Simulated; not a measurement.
MgS:
```
MgS
1.0
    0.00000     2.59704     2.59704
    2.59704     0.00000     2.59704
    2.59704     2.59704     0.00000
S Mg
1 1
Direct
  0.00000   0.00000   0.00000
  0.50000   0.50000   0.50000
```

Relaxed with HSE06.

Task: Give charges and volumes of the independent atoms from Bader basins, DFT-HSE06 with PAW potentials.

Result: 

```json
[
 {"atom": "S1", "Bader charge (e)": "-1.70", "Bader volume (Å³)": "29.4"},
 {"atom": "Mg2", "Bader charge (e)": "+1.70", "Bader volume (Å³)": "5.6"}
]
```

Space group Fm-3m (rock salt). The cell was relaxed with HSE06 under the symmetry of its start.

Potentials: the later of the program's two PAW sets.
